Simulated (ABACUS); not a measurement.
ABACUS run on Pt (Fm-3m, 4 atoms in the cell; from Materials Project mp-126, changed as shown): self-consistent single point.

All values come from this method and carry its errors: PBE, numerical atomic orbitals DZP (confined pseudo-atomic orbitals with Gaussian additions; energy shift 0.003 Ry), PseudoDojo 0.5 standard norm-conserving PBE (tails mended) pseudopotentials (ABACUS 3.10.1).

The change in words: lattice scaled by 0.98. Reference geometry (Fm-3m):
```xyz
4
Lattice="4.0145 0.0000 0.0000 0.0000 4.0145 0.0000 0.0000 0.0000 4.0145" Properties=species:S:1:pos:R:3 pbc="T T T"
Pt     0.0000     0.0000     0.0000
Pt     0.0000     2.0073     2.0073
Pt     2.0073     0.0000     2.0073
Pt     2.0073     2.0073     0.0000
```

Reference input (self-consistent single point, DFT, PBE, numerical atomic orbitals DZP (confined pseudo-atomic orbitals with Gaussian additions; energy shift 0.003 Ry), PseudoDojo 0.5 standard norm-conserving PBE (tails mended) pseudopotentials): basis = DZP numerical atomic orbitals, energy shift 0.003 Ry; KPT = Gamma 8 8 8 0 0 0; basis_type = lcao; dft_functional = PBE; ecutwfc = 100 Ry; smearing_method = fd; smearing_sigma = 0.00367493 Ry; potentials = PseudoDojo 0.5 standard norm-conserving PBE (tails mended); symmetry = 1; ks_solver = genelpa; scf_nmax = 100; scf_thr = 1.0e-07. This run's input differs from it in these lines:

```diff
@@ -31,5 +31,5 @@
 LATTICE_VECTORS
-   4.0145210000    0.0000000000    0.0000000000
-   0.0000000000    4.0145210000    0.0000000000
-   0.0000000000    0.0000000000    4.0145210000
+   3.9342310000    0.0000000000    0.0000000000
+   0.0000000000    3.9342310000    0.0000000000
+   0.0000000000    0.0000000000    3.9342310000
```

Output, abridged:

```
 SELF-CONSISTENT
 -------------------------------------------

                  longest orb rcut (Bohr) = 8.1
   longest nonlocal projector rcut (Bohr) = 1.94
                     search radius (Bohr) = 20.1

                          real space grid = [ 48, 48, 48 ]

                                 init_chg = atomic

 LCAO ALGORITHM --------------- ION=   1  ELEC=   1--------------------------------

 Density error is 0.0545176337341
 E_KohnSham     -1044.6173341949     -14212.7479746208
 E_Fermi        1.7864065151         24.3053075497

 LCAO ALGORITHM --------------- ION=   1  ELEC=   2--------------------------------

   [... lines left out ...]

   [... 3 blocks of this kind left out ...]

 LCAO ALGORITHM --------------- ION=   1  ELEC=   6--------------------------------

 Density error is 2.36755156479e-06
 E_KohnSham     -1044.6883558800     -14213.7142742193
 E_Fermi        1.7062601407         23.2148601840

 LCAO ALGORITHM --------------- ION=   1  ELEC=   7--------------------------------

 Density error is 4.38419398212e-08
 E_KohnSham     -1044.6883558798     -14213.7142742169
 E_KS(sigma->0) -1044.6859768127     -14213.6819053480
 E_entropy(-TS) -0.0047581343        -0.0647377379
 E_Fermi        1.7062637318         23.2149090437
 charge density convergence is achieved
 final etot is -14213.714274 eV
 EFERMI = 23.214909044 eV

 STATE ENERGY(eV) AND OCCUPATIONS    NSPIN == 1
   [... 43 lines left out ...]

 TOTAL-FORCE (eV/Angstrom)
                       Pt1         0.0000000000         0.0000000000         0.0000000000
                       Pt2         0.0000000000         0.0000000000         0.0000000000
                       Pt3         0.0000000000         0.0000000000         0.0000000000
                       Pt4         0.0000000000         0.0000000000         0.0000000000

 TOTAL-STRESS (KBAR)
        72.9981653855         0.0000000000        -0.0000000000
         0.0000000000        72.9981653855        -0.0000000000
        -0.0000000000        -0.0000000000        72.9981653855
 TOTAL-PRESSURE: 72.998165 KBAR

 --------------------------------------------
 !FINAL_ETOT_IS -14213.7142742169089615 eV
 --------------------------------------------
```

The run converged in 7 iterations. Against the reference run the free energy drops by 1.9 meV/atom and the pressure goes from -7.07 to 7.30 GPa.

The atom-centred basis is finite, which shifts total energies and pressures against plane waves. The structure comes from a collection of computed structures, made at another level of theory; the collection holds predicted forms beside known ones. Its lattice was then scaled.

Cost on one core: about 50 core-seconds (a rough figure).

The atomic orbitals were generated for these runs; they are not ABACUS's published sets and were checked against plane waves on a few crystals only.

“Tails mended”: in these copies of the files the far tail of each local potential was reset to the Coulomb form.
